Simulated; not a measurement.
**SiGe, first-principles data**

SiGe:
```cif
data_GeSi
_chemical_formula_sum 'Ge1 Si1'
_space_group_name_H-M_alt 'Pm-3m'
_space_group_IT_number 221
_space_group_name_Hall '-P 4 2 3'
_cell_length_a 3.19729
_cell_length_b 3.19729
_cell_length_c 3.19729
_cell_angle_alpha 90.000
_cell_angle_beta 90.000
_cell_angle_gamma 90.000
loop_
_atom_site_label
_atom_site_type_symbol
_atom_site_symmetry_multiplicity
_atom_site_Wyckoff_symbol
_atom_site_fract_x
_atom_site_fract_y
_atom_site_fract_z
_atom_site_occupancy
Ge1 Ge 1 a 0.00000 0.00000 0.00000 1
Si1 Si 1 b 0.50000 0.50000 0.50000 1
```

Space group Pm-3m (No. 221), CsCl type; conventional cell a = 3.197 Å, b = 3.197 Å, c = 3.197 Å, α = 90.00°, β = 90.00°, γ = 90.00°.

Method: plane-wave PAW PBEsol. Geometry: relaxed at this level of theory. Other levels are named where they apply.

Cell and energy:

```
Quantity                                                      Value
-----------------------------------------------------  ------------
Volume per atom                                            16.34 Å³
Density                                                  5.12 g/cm³
Formation energy from the elements (no fitted shifts)  0.41 eV/atom
```

Electronic structure:

```
Property                                                                    Result
------------------------------------  --------------------------------------------
Electronic character                                             metallic (no gap)
Density of states at the Fermi level  0.48 states/eV per atom (mean over ±0.08 eV)
Gap with spin–orbit coupling                                       none (metallic)
```

Mechanics:

```
Quantity                                                               Result
-------------------------------------  --------------------------------------
Bulk modulus (Birch–Murnaghan fit)                                   85.1 GPa
Pressure derivative B′                                                    4.8
Elastic constants (relaxed ions, GPa)      C11 = 67.3, C12 = 94.6, C44 = 21.2
Mechanical stability                   unstable (C has a negative eigenvalue)
```

Phonons:

```
Quantity                                       Result
-----------------------------  ----------------------
Highest zone-centre frequency                147 cm⁻¹
Zone-centre stability          no imaginary mode at Γ
```

The cell is a constructed one: a structure type filled with these elements; neither database checked (COD, Materials Project) lists it. Whether it is the stable phase at ambient conditions was not checked. The cell was relaxed with PBEsol under the symmetry of its start. As this level gives no gap, shear constants depend on the k-mesh and smearing (Fermi–Dirac, 0.1 eV here). As this level gives no gap, phonon frequencies hold no LO–TO term and depend on the k-mesh and smearing (Fermi–Dirac, 0.1 eV here). On the denser mesh and wider smearing of the elastic run this cell carries a stress of 0.3 GPa. The references are the lowest solids computed at this level, not always the standard phases. Scalar-relativistic: spin–orbit coupling is off unless named, which matters more the heavier the elements.

Potentials: the earlier of the program's two PAW sets. The files were generated under PBE; for other functionals the program regenerates the frozen cores, and for LDA and PBEsol the local potential too.
